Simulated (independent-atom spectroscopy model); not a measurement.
Calculated for a thin film: kinematic factor at the mean atomic weight, Rutherford cross section in the laboratory frame with L'Ecuyer screening, area = atoms × cross section. Energy loss, isotope splitting and nuclear resonances are left out, resolution is ideal, and atoms about as light as the ion give no peak. Conditions: 2 MeV ⁴He ions, scattering angle 160°.

Question: Which composition gives this spectrum?

```tsv
energy (keV)	relative intensity
313	2.7
1833	100.0
```

In this model the signal per atom, relative to the largest, is 0.00207 for the peak at 313, 1.00 for the peak at 1833.

A. Hf₂Be₁₇
B. HfBe₂
C. HfBe₁₃
D. HfBe

Answer: C. Assignments: 313 Be, 1833 Hf. Intensity over signal per atom gives Be 2.7/0.00207 ≈ 1300, Hf 100.0/1.00 ≈ 100, in the ratio 13 : 1.
